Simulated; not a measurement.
Si3Ge in space group P-4m2 (No. 115; Si on 2g, Si on 1a, Ge on 1c), PBEsol in a plane-wave PAW code. The conduction-band minimum lies at M, with 1 equivalent valley. Second derivatives d²E/dk² of the lowest band at one valley (eV·Å²), along Cartesian directions:

```
direction  d²E/dk²
---------  -------
[100]        19.21
[010]        19.21
[001]        41.89
[110]        19.12
[101]        30.42
[011]        30.42
```

Task: Find the principal effective masses, the density-of-states mass and the conductivity mass.

Result: Off-diagonal terms follow from H_xy = H[110] − (H_xx + H_yy)/2, and m*/mₑ = 7.620 eV·Å² over each eigenvalue: 0.18, 0.39, 0.40. One valley's DOS mass (m₁m₂m₃)^(1/3) = 0.31, conductivity mass 3/(Σ 1/mᵢ) = 0.28 mₑ.

Task: What effective density of states Nc follows at 300 K for parabolic valleys?

Result: Nc = 2.509e19 × 1 × (0.31)^(3/2) ≈ 4.3e18 cm⁻³.

The start of the workflow was typed in or built on a structure type; neither database checked (COD, Materials Project) lists it. Whether it is the stable phase at ambient conditions was not checked. Symmetry was held in the PBEsol relaxation; of distortions, only those at the zone centre were tested. Spin–orbit coupling is left out wherever it is not named.

Potentials: the earlier of the program's two PAW sets. The files were generated under PBE; for other functionals the program regenerates the frozen cores, and for LDA and PBEsol the local potential too.

Edges and masses are those of Kohn–Sham bands, whose gap is no quasiparticle gap.
